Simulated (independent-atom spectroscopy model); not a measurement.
Peak areas are calculated for a homogeneous solid (computed cross sections, dipole angular factors, TPP-2M paths, tabulated binding energies of the elements, no chemical shifts). The TPP-2M gap parameter is set to 0, which shortens the paths if the solid is an insulator. The tabulated P 2p energy lies about 5 eV above that of elemental phosphorus, near the values of phosphates. At this photon energy non-dipole terms are ignored and TPP-2M is extrapolated. Listed are full shells bound by more than 14 eV, with kinetic energy above 150 eV and area above 1 % of the strongest (a doublet is listed only if both partners pass the cuts on binding and kinetic energy, and then whole if its stronger partner passes 1 %); Auger lines and the 2s levels of N, O and F are left out, and shallow levels are bands in real solids. Conditions: photon energy 2984.3 eV, 54.7° between source and analyser; density 3.101 g/cm³.

Question: Every element of the compound shows at least one peak. Which elements are present, and in what ratio?

```
binding energy (eV)  relative intensity
               14.8                 2.0
               15.3                 1.6
               16.3                0.87
               17.0                 1.1
               30.3                 1.2
               30.5                 1.3
               89.9                10.4
               92.6                 7.3
              112.0                 4.5
              113.0                 3.1
              135.3                 1.5
              136.2                0.79
              162.5                 8.8
              163.6                 4.5
              178.6                13.4
              189.3                 4.5
              192.0                 7.1
              230.9                22.1
              239.1                14.9
              248.7                 7.9
              253.5                 6.3
              326.7                 9.1
              780.5                52.6
              795.7                37.0
             1063.0                48.1
             1137.0                24.1
             1293.0                17.2
             1804.0                63.4
             1864.0                32.4
             2065.0                20.8
             2145.5                29.4
             2472.0               100.0
```

In this model the signal per atom, relative to the largest, is 0.830 for the peak at 780.5, 1.00 for the peak at 1804.0, 0.464 for the peak at 2145.5, 0.394 for the peak at 2472.0.

Answer: RbBaPS₄. Assignments: 14.8 Ba 5p3/2, 15.3 Rb 4p3/2, 16.3 Rb 4p1/2, 17.0 Ba 5p1/2, 30.3 Ba 5s, 30.5 Rb 4s, 89.9 Ba 4d5/2, 92.6 Ba 4d3/2, 112.0 Rb 3d5/2, 113.0 Rb 3d3/2, 135.3 P 2p3/2, 136.2 P 2p1/2, 162.5 S 2p3/2, 163.6 S 2p1/2, 178.6 Ba 4p3/2, 189.3 P 2s, 192.0 Ba 4p1/2, 230.9 S 2s, 239.1 Rb 3p3/2, 248.7 Rb 3p1/2, 253.5 Ba 4s, 326.7 Rb 3s, 780.5 Ba 3d5/2, 795.7 Ba 3d3/2, 1063.0 Ba 3p3/2, 1137.0 Ba 3p1/2, 1293.0 Ba 3s, 1804.0 Rb 2p3/2, 1864.0 Rb 2p1/2, 2065.0 Rb 2s, 2145.5 P 1s, 2472.0 S 1s. Intensity over signal per atom gives Ba 52.6/0.830 ≈ 63, Rb 63.4/1.00 ≈ 63, P 29.4/0.464 ≈ 63, S 100.0/0.394 ≈ 250, in the ratio 1 : 1 : 1 : 4.
